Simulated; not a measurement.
ZrSiO4 in space group I4_1/amd (No. 141; Zr on 4a, Si on 4b, O on 16h) under volume change, PBE in a plane-wave PAW code, shape and atoms relaxed at each volume.

```tsv
V (Å³/atom)	E − E(relaxed) (meV/atom)	P (GPa)	gap on the k-mesh (eV)
10.183	…	…	…
10.519	28.7	14.55	4.96
10.854	6.7	6.63	4.78
11.190	0.0	0.01	4.60
11.526	5.9	-5.44	4.44
11.862	…	…	…
12.197	46.4	-13.23	4.10
```

What belongs in the gaps?


- 10.183, E − E(relaxed) (meV/atom): 68.8
- 10.183, P (GPa): 23.96
- 10.183, gap on the k-mesh (eV): 5.15
- 11.862, E − E(relaxed) (meV/atom): 22.0
- 11.862, P (GPa): -9.83
- 11.862, gap on the k-mesh (eV): 4.28

What does a third-order Birch–Murnaghan fit give for V₀, B₀ and B′?

V₀ = 11.19 Å³/atom, B₀ = 196 GPa, B′ = 5.5.

How does the gap respond to pressure near equilibrium?

dE_g/d ln V ≈ -5.8 eV, so dE_g/dP = −(dE_g/d ln V)/B₀ ≈ 29 meV/GPa (for the gap sampled on this mesh).

Symmetry was held in the PBE relaxation. No spin polarisation was allowed. Spin–orbit coupling is left out wherever it is not named.

Potentials: the later of the program's two PAW sets.
